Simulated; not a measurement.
Total density of states per atom from the unnamed program at the PBEsol level (PAW), in 0.25 eV bins, energy from the Fermi level:

| E (eV) | states/eV/atom |
|---|---|
| -7.85 | 0.08 |
| -7.60 | 0.09 |
| -7.35 | 0.10 |
| -7.10 | 0.11 |
| -6.85 | 0.13 |
| -6.60 | 0.15 |
| -6.35 | 0.18 |
| -6.10 | 0.23 |
| -5.85 | 0.32 |
| -5.60 | 0.71 |
| -5.35 | 0.72 |
| -5.10 | 0.82 |
| -4.85 | 0.86 |
| -4.60 | 0.86 |
| -4.35 | 0.97 |
| -4.10 | 0.90 |
| -3.85 | 0.72 |
| -3.60 | 0.91 |
| -3.35 | 1.05 |
| -3.10 | 0.99 |
| -2.85 | 0.99 |
| -2.60 | 1.18 |
| -2.35 | 1.14 |
| -2.10 | 0.76 |
| -1.85 | 0.77 |
| -1.60 | 1.05 |
| -1.35 | 1.36 |
| -1.10 | 1.20 |
| -0.85 | 1.24 |
| -0.60 | 1.19 |
| -0.35 | 1.12 |
| -0.10 | 0.98 |
| 0.15 | 0.99 |
| 0.40 | 1.05 |
| 0.65 | 0.99 |
| 0.90 | 1.02 |
| 1.15 | 0.72 |
| 1.40 | 0.71 |
| 1.65 | 0.72 |
| 1.90 | 0.70 |
| 2.15 | 0.64 |
| 2.40 | 0.59 |
| 2.65 | 0.58 |
| 2.90 | 0.80 |
| 3.15 | 0.87 |
| 3.40 | 0.84 |
| 3.65 | 0.81 |
| 3.90 | 0.92 |
| 4.15 | 0.95 |
| 4.40 | 1.23 |
| 4.65 | 1.22 |

Q: Which of these materials gives this?
A) WS, P-6m2 (W on 1a, S on 1d)
B) Ru, hcp (Mg type)
C) W, hcp (Mg type)
D) ReW, CsCl type

A: C, W, hcp (Mg type). Within 0.5 eV of the Fermi level: W 5d 87 %, W 6s 6 %, outside the projected shells 6 %. Projections are on Löwdin-orthogonalised atomic valence shells; empty p or d shells of many metals are not among them.

Space group P6_3/mmc (hcp (Mg type)). The start of the workflow was typed in or built on a structure type; the Crystallography Open Database copy checked does not list it. It is not the phase usual at ambient conditions (space group No. 229). Symmetry was held in the PBEsol relaxation; of distortions, only those at the zone centre were tested. The run is not spin-polarised. Scalar-relativistic: spin–orbit coupling is off unless named, which matters more the heavier the elements.

Potentials: the earlier of the program's two PAW sets. The files were generated under PBE; for other functionals the program regenerates the frozen cores, and for LDA and PBEsol the local potential too.
